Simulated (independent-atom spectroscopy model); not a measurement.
# Ag₃Sn₂Ge₃P₆: calculated X-ray and electron spectroscopy data

Density 5.34 g/cm³ (from a DFT-relaxed cell); formula mass 965 g/mol; mass fractions Ag 33.5 %, Sn 24.6 %, Ge 22.6 %, P 19.3 %.

**Photoelectron survey.** Simulated without chemical shifts from Dirac-Slater cross sections, dipole angular factors and TPP-2M paths; analyser transmission is flat. The TPP-2M gap parameter is set to 0, which shortens the paths if the solid is an insulator. The tabulated P 2p energy lies about 5 eV above that of elemental phosphorus, near the values of phosphates. At this photon energy non-dipole terms are ignored and TPP-2M is extrapolated. Listed are full shells bound by more than 14 eV, with kinetic energy above 150 eV and area above 1 % of the strongest (a doublet is listed only if both partners pass the cuts on binding and kinetic energy, and then whole if its stronger partner passes 1 %); Auger lines and the 2s levels of N, O and F are left out, and shallow levels are bands in real solids.

Conditions: photon energy 2984.3 eV, 45° between source and analyser.

| binding energy (eV) | assignment | relative intensity |
| --- | --- | --- |
| 16.2 | P 3s | 1.4 |
| 23.9 | Sn 4d5/2 | 5.5 |
| 24.9 | Sn 4d3/2 | 3.8 |
| 29.2 | Ge 3d5/2 | 2.7 |
| 29.8 | Ge 3d3/2 | 1.9 |
| 58.3 | Ag 4p3/2 | 11.1 |
| 63.7 | Ag 4p1/2 | 6.0 |
| 83.6 | Sn 4p | 15.2 |
| 97.0 | Ag 4s | 6.0 |
| 120.8 | Ge 3p3/2 | 14.9 |
| 124.9 | Ge 3p1/2 | 7.9 |
| 135.3 | P 2p3/2 | 6.2 |
| 136.2 | P 2p1/2 | 3.2 |
| 137.1 | Sn 4s | 4.9 |
| 180.1 | Ge 3s | 10.4 |
| 189.3 | P 2s | 15.0 |
| 368.3 | Ag 3d5/2 | 41.8 |
| 374.0 | Ag 3d3/2 | 29.1 |
| 484.9 | Sn 3d5/2 | 38.8 |
| 493.2 | Sn 3d3/2 | 27.1 |
| 573.0 | Ag 3p3/2 | 59.4 |
| 603.8 | Ag 3p1/2 | 31.4 |
| 714.6 | Sn 3p3/2 | 46.2 |
| 719.0 | Ag 3s | 24.9 |
| 756.5 | Sn 3p1/2 | 24.2 |
| 884.7 | Sn 3s | 18.1 |
| 1217.0 | Ge 2p3/2 | 87.8 |
| 1248.1 | Ge 2p1/2 | 46.1 |
| 1414.6 | Ge 2s | 40.3 |
| 2145.5 | P 1s | 100.0 |

**X-ray optical constants.** Calculated from Henke scattering factors for independent atoms, n = 1 − δ + iβ; rough below about 100 eV and near edges. The attenuation length counts photoabsorption alone, and no critical angle is given where β exceeds 0.3 δ.

| hν (eV) | δ | β | attenuation length (μm) | critical angle (°) |
| --- | --- | --- | --- | --- |
| 91.84 | 3.638e-02 | 3.498e-02 | 0.0307 | – |
| 107 | 3.128e-02 | 1.846e-02 | 0.0500 | – |
| 331 | 4.314e-03 | 2.239e-03 | 0.133 | – |
| 676.8 | 1.431e-03 | 8.173e-04 | 0.178 | – |
| 834 | 1.071e-03 | 4.884e-04 | 0.242 | – |
| 929.7 | 8.963e-04 | 3.496e-04 | 0.304 | – |
| 1740 | 2.892e-04 | 6.678e-05 | 0.849 | 1.38 |
| 6930.3 | 2.041e-05 | 1.804e-06 | 7.89 | 0.366 |
| 9251.7 | 1.140e-05 | 6.155e-07 | 17.3 | 0.274 |

The total electron density is 1.42 per Å³.

**X-ray fluorescence.** Calculated with the Sherman equation for a thick sample under monochromatic light: primary fluorescence only, ideal detector. Only a fixed set of main lines is modelled (Kα, Kβ; from Sc Lℓ, Lη, Lα, Lβ1-4,6,15, Lγ1-3; from Gd Mα and Mβ, which are rough), and Siegbahn partners within 80 eV are merged at their weighted mean. Lines under 1 keV or 0.3 % are left out.

Conditions: 12 keV photons, incidence 60°, take-off 40° from the surface.

| energy (keV) | assignment | relative intensity | depth (μm) |
| --- | --- | --- | --- |
| 2.984 | Ag Lα1,2 | 0.73 | 1.4 |
| 3.151 | Ag Lβ1 | 0.34 | 1.6 |
| 3.443 | Sn Lα1,2 | 0.66 | 1.4 |
| 3.663 | Sn Lβ1 | 0.32 | 1.4 |
| 9.876 | Ge Kα1,2 | 100.0 | 7.6 |
| 10.980 | Ge Kβ1,3 | 16.8 | 9.0 |
| 11.101 | Ge Kβ2 | 0.37 | 9.1 |

The depth is the 1/e sampling depth of each line in this geometry.

**Photon attenuation.** Mixture-rule values, computed from tabulated elemental coefficients (Elam et al. 2002): photoabsorption, coherent and incoherent scattering.

| hν (keV) | μ/ρ (cm²/g) | half-value layer (mm) | photo (%) | coherent (%) | incoherent (%) |
| --- | --- | --- | --- | --- | --- |
| 5.47 | 448.6 | 0.00289 | 99.2 | 0.8 | 0.0 |
| 15 | 47.94 | 0.0271 | 97.1 | 2.7 | 0.2 |
| 17.48 | 31.71 | 0.0409 | 96.3 | 3.4 | 0.3 |
| 20 | 22.00 | 0.0590 | 95.5 | 4.1 | 0.5 |
| 36.8 | 15.20 | 0.0854 | 96.8 | 2.4 | 0.8 |
| 50 | 6.650 | 0.195 | 94.7 | 3.4 | 1.9 |
| 99.7 | 1.075 | 1.21 | 82.3 | 6.5 | 11.2 |
| 122.1 | 0.6569 | 1.98 | 74.8 | 7.5 | 17.8 |
| 140.5 | 0.4782 | 2.71 | 68.3 | 7.9 | 23.8 |
| 356 | 0.1167 | 11.1 | 19.8 | 5.7 | 74.6 |
